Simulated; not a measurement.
# Is this Hf₃B stable against decomposition?

Computed with DFT PBE, scalar-relativistic, plane waves, PAW. All cells share a 420 eV cutoff and Γ-centred k meshes spaced at most about 0.3 Å⁻¹ (about 0.25 or finer for metals, 2π included). No spin polarisation.

Formation energies are uncorrected and refer to the elements' standard structures at the same level.

These are static total energies at zero pressure. These runs have no spin–orbit coupling, which can matter for Hf.

The competitors are the elements and 4 reference phases of this chemical system (from databases or known types: HfB, HfB12, HfB2, HfB3), relaxed at the same level; other known phases may be missing.

The candidate was reached from: Mo3Os type (Pm-3n).

```yaml
crystal:
  lattice:
    - [5.23683, 0.00000, 0.00000]
    - [0.00000, 5.23683, 0.00000]
    - [0.00000, 0.00000, 5.23683]
  atoms:
    - { symbol: Hf, position: [0.25000, 0.00000, 0.50000] }
    - { symbol: Hf, position: [0.75000, 0.00000, 0.50000] }
    - { symbol: Hf, position: [0.00000, 0.50000, 0.25000] }
    - { symbol: Hf, position: [0.00000, 0.50000, 0.75000] }
    - { symbol: Hf, position: [0.50000, 0.75000, 0.00000] }
    - { symbol: Hf, position: [0.50000, 0.25000, 0.00000] }
    - { symbol: B, position: [0.00000, 0.00000, 0.00000] }
    - { symbol: B, position: [0.50000, 0.50000, 0.50000] }
```

Problem. Into what would it decompose?

Solution. Its formation energy is 0.360 eV/atom. The lowest competing mixture at this composition is this:

| phase | space group | source | share of atoms | ΔE_f (eV/atom) |
| --- | --- | --- | --- | --- |
| Hf | - | element | 0.6250 | -0.0012 |
| HfB2 | P6/mmm (No. 191) | COD | 0.3750 | -1.008 |

The lowest database cell of Hf (-0.0012) lies slightly below the reference, hence the non-zero entry.

The mixture lies at -0.379 eV/atom, and the candidate lies 0.74 eV/atom above it. The candidate matches no cell in the subsets of the Crystallography Open Database and the Materials Project at hand. The margin is far too high for a likely synthesis. It has the A15 type.
